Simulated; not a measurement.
**Notes on LaBi₂Au**

```xyz
8
Lattice="4.6318 0.0600 -0.0535 0.0600 4.4938 0.0176 -0.1259 0.0414 11.0418" Properties=species:S:1:pos:R:3 pbc="T T T"
Au    3.3385    0.9894   -0.0009
Au    0.9525    3.5171   10.9179
Bi    1.2224    1.4707    2.1189
Bi    3.1116    3.4259    8.8472
La    1.0770    1.0333    7.9816
La    3.3387    3.3522    2.3687
Bi    3.4327    1.2186    5.5532
Bi    1.2163    3.4143    5.3784
```

Single point with PBE, no spin polarisation. Cutoff 420 eV, PAW datasets, 4×4×2 (shifted by 0, 0, 0.5 steps) k mesh, fermi-dirac filling (width 0.0149 eV).

Is it stable against the elements?

-0.46 eV an atom against the elements' usual phases (free molecules for gases, crystals otherwise, with no correction for O₂ or N₂), so it is bound against them; other compounds may still compete. Relaxing would lower it.

What happens at the Fermi level?

It is a metal, with about 2.5 states/eV a cell as the mean within 0.25 eV of the Fermi level, mostly Bi p (56 %) and La d (21 %).

What does the stress say?

The pressure is 2.4 GPa (compression positive), so with the atoms held at these fractions the cell would first expand; the forces are large, so a full relaxation may end otherwise. The principal stresses -2.2, 4.4, 5.1 GPa differ, so its shape would change too.

Which atom feels the largest force, and which way?

The largest is on Bi3: 3.10 eV/Å, components (-1.80, -2.39, -0.81). It makes 165° with the line to a nearest neighbour, La6 at 2.84 Å, pointing away from it.

Give the Bader charges.

Bader charges in e: La +1.32 to +1.37, Bi -0.44 to -0.35, Au -0.55. In the mean La gives up most and Au takes most.

What do density and ELF say about some of the short contacts?

Bi–La at 2.84 Å: least valence density 0.39 e/Å³ and ELF 0.33 there. Au–Bi at 2.99 Å: least valence density 0.27 e/Å³ and ELF 0.29 there. Au–Au at 3.03 Å: least valence density 0.23 e/Å³ and ELF 0.20 there. These are pseudo-fields; inside the PAW spheres they differ from the all-electron ones.

Origin: a cell with some sites substituted, so it need not be a known compound. Caveats: the k mesh is coarse if the cell is a metal; atoms or cell far from equilibrium; f levels without a U or exact exchange are poorly placed.

Timing: the run behind this (8 atoms in its input) took 45 s of wall time on 2 threads (processor not recorded). The program was a development build.
